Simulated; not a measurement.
According to PBE (plane waves, PAW), IrOs3 in the Cu3Au type structure (Pm-3m) relaxes to a = 3.857 Å. Os has 12 nearest neighbours from 2.73 Å (cuboctahedral); Ir has 12 nearest neighbours from 2.73 Å (cuboctahedral). Its formation energy from the elements is 0.081 eV/atom, with no fitted shifts.

Electronic character: metallic (no gap). Gap from PBE with spin–orbit coupling: none (metallic).

An equation-of-state fit gives a bulk modulus of 3820 kbar.

The start of the workflow was typed in or built on a structure type; neither database checked (COD, Materials Project) lists it. Whether it is the stable phase at ambient conditions was not checked. The cell was relaxed with PBE under the symmetry of its start; its stability against distortions is not shown here. The run is not spin-polarised. The references are the lowest solids computed at this level, not always the standard phases. Spin–orbit coupling is left out wherever it is not named.

Potentials: the earlier of the program's two PAW sets.
